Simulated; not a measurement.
YSi₂ (space group I4_1/amd)

```yaml
crystal:
  lattice:
    - [2.81857, -2.81879, 0.00000]
    - [2.81857, 2.81879, 0.00000]
    - [-2.81029, 0.00000, 7.23789]
  atoms:
    - { symbol: Y, position: [0.62486, 0.37514, 0.75000] }
    - { symbol: Y, position: [0.37514, 0.62486, 0.25000] }
    - { symbol: Si, position: [0.04232, 0.79246, 0.58516] }
    - { symbol: Si, position: [0.95768, 0.20754, 0.41484] }
    - { symbol: Si, position: [0.20754, 0.95768, 0.91484] }
    - { symbol: Si, position: [0.79246, 0.04232, 0.08516] }
```

This relaxed cell (volume V₀) is scaled evenly in all directions, its shape held. The atoms relax within the cell's symmetry.

The numbers are results of r2SCAN (plane waves to 500 eV, PAW, scalar-relativistic), not measurements. k mesh 12×12×7 (Γ-centred), Fermi-Dirac smearing 0.05 eV. E stands for the smeared free energy. Stress and pressure are positive under compression. With the shape held, the modulus is that of even scaling; a crystal free to change shape is softer. The relaxation of YSi2 began in C2/c and ended in this group. This structure of YSi2 comes from the Materials Project and wasn't matched to a measured cell, so whether it has been observed is unchecked; the measured ambient cells at hand have space group No. 191. YSi2 is run without spin polarisation. YSi2 was relaxed with its symmetry unable to fall. The zero of ΔE is the relaxed starting cell. The last digit holds for this mesh only.

```csv
V (Å³/atom),ΔE (meV/atom)
18.018,22.1
18.306,withheld
18.593,5.2
18.881,1.3
19.168,0.0
19.456,1.2
19.743,4.7
20.031,10.2
20.318,17.7
```

Task: Fit a third-order Birch-Murnaghan form (E₀, V₀, B₀, B₀′ free) to the given rows and predict ΔE at V = 18.306.

Result: Least squares on the 8 given rows: ΔE = E₀ + (9V₀B₀/16)·y²·[2 + (B₀′ − 4)y], y = (V₀/V)^(2/3) − 1, with V₀ = 19.168 Å³/atom, B₀ = 91.47 GPa (160.2 GPa = 1 eV/Å³; the term in eV is multiplied by 1000), B₀′ = 4.55, E₀ = 0.01 meV/atom; root-mean-square residual 0.02 meV/atom. At 18.306 the fit gives 12.1 meV/atom; the calculation gives 12.1 meV/atom, the same to the digits shown. For the pressure the fit gives 4.7 GPa against the computed 4.7 GPa.

(A scan under strain: stresses follow from slopes of the energy per volume, elastic moduli from its curvatures.)
